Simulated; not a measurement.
The cell whose phonons are given is a generated cell of Ag: the first start was made by placing the elements on the sites of a structure type, and the end was not matched to a known phase here, so it may be hypothetical. Known forms of Ag include space group No. 225.

Phonons of a relaxed structure of Ag by density-functional perturbation theory (low response-accuracy setting, no LO–TO term) at Γ and zone-boundary points with q components 0 or ½ of the primitive reciprocal vectors. Level of theory: r2SCAN (plane waves to 500 eV, PAW, scalar-relativistic). Γ-centred k-mesh 20×20×20, Fermi–Dirac smearing 0.05 eV. The values are rounded to 5 cm⁻¹; in metals and narrow-gap cells they move by 10 % and more with mesh and smearing.

```
CELL_PARAMETERS angstrom
     -1.63400     1.63400     1.63400
      1.63400    -1.63400     1.63400
      1.63400     1.63400    -1.63400
ATOMIC_POSITIONS crystal
  Ag 0.00000 0.00000 0.00000
```

Space group Im-3m (No. 229), bcc (W type).

```csv
q,wavenumbers (cm⁻¹; i marks imaginary)
Γ,0 (×3)
"N (½, 0, 0)","25i, 105, 165"
"H (½, ½, ½)",155 (×3)
```

Q: What do these wavenumbers say about the structure?

A: It is dynamically unstable: imaginary modes at N (½, 0, 0) (25i cm⁻¹).

Q: The atoms are displaced along the most unstable mode at N (½, 0, 0) (largest move 0.15 Å) and cell and atoms are relaxed. What results?

A: The pattern moves Ag by 1.00 (largest amplitude of each element, relative to the largest of all) and lowers the symmetry to Cmcm (No. 63) in a cell of 2 atoms. On relaxation it does not go back: it reaches P6₃/mmc (No. 194), hcp (Mg type), 0.03 eV/atom below the parent; volume -0.7 %.

```cif
data_Ag2
_chemical_formula_sum 'Ag2'
_space_group_name_H-M_alt 'P63/mmc'
_space_group_IT_number 194
_space_group_name_Hall '-P 6c 2c'
_cell_length_a 2.90320
_cell_length_b 2.90320
_cell_length_c 4.74993
_cell_angle_alpha 90.000
_cell_angle_beta 90.000
_cell_angle_gamma 120.000
loop_
_atom_site_label
_atom_site_type_symbol
_atom_site_symmetry_multiplicity
_atom_site_Wyckoff_symbol
_atom_site_fract_x
_atom_site_fract_y
_atom_site_fract_z
_atom_site_occupancy
Ag1 Ag 2 d 0.66667 0.33333 0.25000 1
```

No spin polarisation in the result.
